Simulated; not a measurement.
Q: Each is relaxed and computed with an electronic-structure code at the PBE level (PAW). Which is the only one that comes out without a band gap?
A) GaP, zinc blende
B) GaSb, zinc blende
C) ZnSe, zinc blende
D) CuCl, zinc blende

A: B, GaSb, zinc blende. GaSb: no gap (filled and empty bands touch at Γ); GaP: gap 1.58 eV (direct); CuCl: gap 0.52 eV (direct); ZnSe: gap 1.15 eV (direct). Real GaSb is a semiconductor, whose gap PBE closes here, and real GaP has an indirect gap. All cells were relaxed under the symmetry of their starts (and spin orders); stability against distortions was not tested throughout. Rows with no word on spin ran without spin polarisation. Spin–orbit coupling is left out wherever it is not named.

Potentials: the earlier of the program's two PAW sets.
